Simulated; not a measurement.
# Cs2RbTlF6: zone-centre modes

Method: DFT PBE, scalar-relativistic, plane waves, PAW. The runs took a 420 eV cutoff, a Γ-centred 4×4×4 mesh and Gaussian smearing (0.05 eV). Spin–orbit coupling is left out, which can shift energies with elements as heavy as these. No spin polarisation.

The undisturbed cell (relaxed at this level; it needn't be the usual structure):

```
Cs Rb Tl F
1.0
     0.00000    4.89502    4.89502
     4.89502    0.00000    4.89502
     4.89502    4.89502    0.00000
Cs Rb Tl F
2 1 1 6
Cartesian
  2.4475 2.4475 2.4475
  7.3425 7.3425 7.3425
  4.8950 4.8950 4.8950
  0.0000 0.0000 0.0000
  7.5890 4.8950 4.8950
  4.8950 2.2010 4.8950
  4.8950 7.5890 4.8950
  4.8950 4.8950 7.5890
  4.8950 4.8950 2.2010
  2.2010 4.8950 4.8950
```

Harmonic modes by finite displacements of 0.02 Å, without the LO–TO term.

Task: At this geometry, is the structure stable against these modes?

Result: No: 3 modes are unstable, the strongest at 65i cm⁻¹.

Task: List the wavenumbers in cm⁻¹.

Result: 65i, 65i, 65i, 0, 0, 0, 22, 22, 22, 28, 28, 28, 66, 66, 66, 103, 103, 103, 141, 141, 141, 150, 150, 150, 313, 313, 374, 374, 374, 436.

Cost: 1 run of about 1.7 core-minutes, on Arm Neoverse V1 (shared hosts).